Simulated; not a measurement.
Input:

Input:
```yaml
crystal:
  lattice:
    - [-2.0680266685, 2.0680266685, 4.3169705722]
    - [2.0680266685, -2.0680266685, 4.3169705722]
    - [2.0680266685, 2.0680266685, -4.3169705722]
  atoms:
    - { symbol: Cd, position: [0.75, 0.25, 0.5] }
    - { symbol: Cd, position: [0.25, 0.75, 0.5] }
    - { symbol: Cd, position: [0.5, 0.5, 0.0] }
    - { symbol: Pt, position: [0.0, 0.0, 0.0] }
kpoints:
  mp_grid: { grid: [14, 14, 14] }
  band_path:
    path:
      - [[0.0, 0.0, 0.0], [0.0, 0.0, 0.5], [0.25, 0.25, 0.25], [0.0, 0.5, 0.0], [0.0, 0.0, 0.0], [0.5, 0.5, -0.5], [0.3073712222, 0.6926287778, -0.3073712222]]  # Γ-X-P-N-Γ-M-S
      - [[-0.3073712222, 0.3073712222, 0.3073712222], [0.0, 0.0, 0.0]]  # S_0-Γ
      - [[0.0, 0.0, 0.5], [-0.1147424445, 0.1147424445, 0.5]]  # X-R
      - [[0.5, 0.5, -0.1147424445], [0.5, 0.5, -0.5]]  # G-M
    npoints: 12
hamiltonian:
  xc: r2scan
  pseudopotentials: { kind: paw }
scf:
  n_extra_bands: 8
  convergence: { dr2_threshold: 0.0000000001 }
  occupations: { method: gaussian, width: 0.1 }
checkpoint: { write: metal.run }
output:
  forces: true
  stress: true
  eigenvalues: true
  cutoff_correction: 700 eV
  dos:
    e_range: [-15.0, 12.0]
    de: 0.05
    nscf_kmesh: { grid: [21, 21, 21] }
    projected: { site_lists: { cell: [Cd, Pt] } }
```

Output (shortened):

```
Pseudopotential: Cd, paw, valence charge 20
Pseudopotential: Pt, paw, valence charge 18
Functional definition: r2SCAN
Crystal: 4 atoms, lattice volume = 73.850 Å³
Basis set: ecut = 500 eV, 1911 PW (Γ), exchange–correlation on 160×160×160 points (64 copies of the dense FFT grid, shifted against one another)
Bands: 47, of which v1, the nominal top of the filled ones, is band 39 counted from 1 (38 counted from 0)
Symmetry: 16 space group operations
Space group: I4/mmm (ITA 139), of the structure as read, at distance tolerance 4.2e-5 Å
k-points: 244 of 2744
SCF iter   1: F=—  HF=-37342.332519 eV  |F-HF|=—  |Δ(HF+E_count)|=         —  Δρ=9.31e-3  dr2=6.63e-2  dr2_τ=3.24e-2  ethr=1.77e-3  ⟨swp⟩=6.1  Hψ=38945  notcnv=0  defer=116
preconditioner: auto → Kerker (q_TF=auto, 2.753 Å⁻¹)
SCF iter   2: F=—  HF=-37342.335251 eV  |F-HF|=—  |Δ(HF+E_count)|=   2.73e-3  Δρ=4.46e-3  dr2=1.16e-2  dr2_τ=2.30e-3  ethr=8.50e-5  ⟨swp⟩=2.0  Hψ=14655  notcnv=0  defer=269
SCF iter   3: F=—  HF=-37342.335281 eV  |F-HF|=—  |Δ(HF+E_count)|=   3.01e-5  Δρ=1.68e-3  dr2=1.84e-3  dr2_τ=1.66e-4  ethr=1.48e-5  ⟨swp⟩=2.6  Hψ=16496  notcnv=0  defer=269
SCF iter   4: F=—  HF=-37342.335515 eV  |F-HF|=—  |Δ(HF+E_count)|=   2.34e-4  Δρ=4.08e-4  dr2=1.65e-4  dr2_τ=1.01e-5  ethr=2.36e-6  ⟨swp⟩=2.1  Hψ=12784  notcnv=0  defer=269
SCF iter   5: F=—  HF=-37342.335590 eV  |F-HF|=—  |Δ(HF+E_count)|=   7.50e-5  Δρ=1.76e-4  dr2=3.23e-5  dr2_τ=6.06e-7  ethr=2.12e-7  ⟨swp⟩=2.0  Hψ=15677  notcnv=0  defer=269
SCF iter   6: F=—  HF=-37342.335626 eV  |F-HF|=—  |Δ(HF+E_count)|=   3.58e-5  Δρ=6.66e-5  dr2=2.38e-6  dr2_τ=1.73e-7  ethr=4.14e-8  ⟨swp⟩=2.0  Hψ=16447  notcnv=0  defer=269
SCF iter   7: F=—  HF=-37342.335618 eV  |F-HF|=—  |Δ(HF+E_count)|=   7.34e-6  Δρ=1.50e-5  dr2=1.94e-7  dr2_τ=5.39e-9  ethr=3.05e-9  ⟨swp⟩=2.0  Hψ=16459  notcnv=0  defer=269
SCF iter   8: F=—  HF=-37342.335618 eV  |F-HF|=—  |Δ(HF+E_count)|=   2.02e-7  Δρ=3.93e-6  dr2=1.18e-8  dr2_τ=6.61e-10  ethr=2.49e-10  ⟨swp⟩=2.0  Hψ=16449  notcnv=0  defer=269
SCF iter  11: F=-37342.335618 eV  HF=-37342.335618 eV  |F-HF|=7.28e-12  |Δ(HF+E_count)|=  1.46e-10  Δρ=1.45e-7  dr2=1.76e-11  dr2_τ=6.36e-13  ethr=1.00e-12  ⟨swp⟩=8.6  Hψ=45402  notcnv=0
SCF 1 converged in 11 iterations: F = -37342.335618 eV  dr2 = 1.76e-11
NSCF: frozen V_eff on 112 k-points
NSCF: frozen V_eff on 726 k-points
SCF converged after 11 iterations
Free energy (F): -37342.335618 eV
Harris-Foulkes:  -37342.335618 eV  (|F-HF|=7.28e-12)
Internal energy: -37342.330128 eV  (E = F + TS)
E sigma→0 (E₀):  -37342.332873 eV
Entropy (-TS):   -0.005491 eV (-1.373 meV/atom)
Estimated correction to a cutoff of 700 eV: -0.011435 eV
Fermi energy:    17.559086 eV
--- Per-component energies (eV) ---
  E_band       = -1313.093042
  E_kinetic    = 2156.377112
  E_local      = -9744.992739  (includes V_loc(G=0)·N_el)
  E_nonlocal   = 301.806371
  E_hartree    = 4476.988663
  E_xc         = -758.298345
  E_vxc        = -1080.522202  (∫ρ·V_xc dr)
  E_paw        = -21793.734771  (= ΣΔE_a)
  E_vpaw       = -1974.009756  (= ΣTr[D̂ρ^β])
  E_aug_tail   = 0.000167  (compensation charges beyond the density's cutoff)
  E_vtau       = 74.270591  (kinetic-family band-sum trace: ∫τ·v_τ [+ j·A + Jᵃ·Aᵃ] dr)
  E_ewald      = -11978.550779
  E_core_change = -1.925807  (= ΣΔE_core)
  E_smearing   = -0.005491  (= −TS)
  E_closure    =  0.000000  (closes the sum)
  Σ components = -37342.335618   (vs F -37342.335618, Δ=0.00e0)
  [band-id]    e_kinetic+e_local+e_nonlocal+2·e_hartree+e_vxc+e_vpaw+e_augmentation_tail+e_vtau = -1313.093129   (vs E_band -1313.093042, Δ=-8.78e-5)
--- Forces (eV/Å), atoms counted from 1 ---
  atom   1  Cd     0.00000000     0.00000000     0.00000000
  atom   2  Cd     0.00000000     0.00000000     0.00000000
  atom   3  Cd     0.00000000     0.00000000     0.00000000
  atom   4  Pt     0.00000000     0.00000000     0.00000000
  max |Σ_I F_I| component: 3.47e-17 eV/Å
--- Stress (GPa, compression-positive) ---
       -0.001750       0.000000       0.000000
        0.000000      -0.001750       0.000000
        0.000000       0.000000       0.004309
  P = ⅓ Tr σ = 0.0003 GPa (0.003 kbar)
--- Band table (eV; the first three rows and the last of 244) ---
  k-point 0: bands = ["-88.3733", "-88.3674", "-88.3095", "-82.4538", "-48.5491", "-48.5491", "-48.5275", "-48.5066", "-48.5066", "-48.4684", "-48.4645", "-48.4188", "-48.4188", "-36.0992", "-36.0924", "-36.0924", "7.1290", "7.2678", "7.4024", "7.8323", …
  k-point 1: bands = ["-88.3732", "-88.3675", "-88.3095", "-82.4538", "-48.5500", "-48.5468", "-48.5263", "-48.5089", "-48.5064", "-48.4689", "-48.4648", "-48.4189", "-48.4185", "-36.0992", "-36.0926", "-36.0925", "7.1626", "7.3079", "7.4348", "7.8397", …
  k-point 2: bands = ["-88.3728", "-88.3679", "-88.3095", "-82.4538", "-48.5522", "-48.5403", "-48.5233", "-48.5153", "-48.5058", "-48.4705", "-48.4656", "-48.4191", "-48.4177", "-36.0991", "-36.0929", "-36.0927", "7.2314", "7.4383", "7.5239", "7.7616", …
  k-point 243: bands = ["-88.3732", "-88.3673", "-88.3096", "-82.4538", "-48.5504", "-48.5504", "-48.5159", "-48.5057", "-48.5057", "-48.4762", "-48.4682", "-48.4184", "-48.4184", "-36.0995", "-36.0924", "-36.0924", "7.0398", "7.2489", "7.2489", "7.2617", …
```

Cost: very roughly 6 core-minutes on shared cores.

The first step of the workflow began from a Materials Project structure, measured or hypothetical; the Crystallography Open Database copy checked does not list it. With Cd and Pt taken as one species the cell is an fcc lattice slightly stretched along c, so it may be an ordered model of a mixed-site phase. Its standing as an ambient phase is unchecked. The cell was relaxed with r²SCAN under the symmetry of its start; whether a distortion lowers the energy is not shown. The run is not spin-polarised. Spin–orbit coupling is left out wherever it is not named.

Potentials: the later of the program's two PAW sets.

The program is a plane-wave DFT code.
